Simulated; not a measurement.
# What DFT gives for CdPd

```xyz
2
Lattice="3.0400 0.0000 0.0000 0.0000 3.0400 0.0000 0.0000 0.0000 3.6459" Properties=species:S:1:pos:R:3 pbc="T T T"
Cd    0.0000    0.0000    0.0000
Pd    1.5200    1.5200    1.8230
```

Method: PBE, no spin polarisation; PAW, plane waves to 420 eV, 11×11×9 Γ-centred mesh, fermi-dirac occupations (width 0.1 eV), atoms fixed.

**Stress.** The pressure is 4.5 GPa (compression positive), so with the atoms held at these fractions the cell would first expand.
**Contacts.** Cd–Pd at 2.82 Å: least valence density 0.25 e/Å³ and ELF 0.19 there. Cd–Cd at 3.04 Å: least valence density 0.17 e/Å³ and ELF 0.17 there. Pd–Pd at 3.04 Å: least valence density 0.20 e/Å³ and ELF 0.22 there. Both are smooth PAW fields, read partly inside the augmentation spheres.
**At the Fermi level.** It is a metal, with about 0.48 states/eV a cell as the mean within 0.25 eV of the Fermi level.
**Charges.** Bader charges in e: Cd +0.37, Pd -0.37. In the mean Cd gives up most and Pd takes most.

Origin: a database entry at a rescaled volume.

Cost: the run behind this (2 atoms in its input) needed 11 s of wall time on one thread (processor not recorded). The program was a development build.
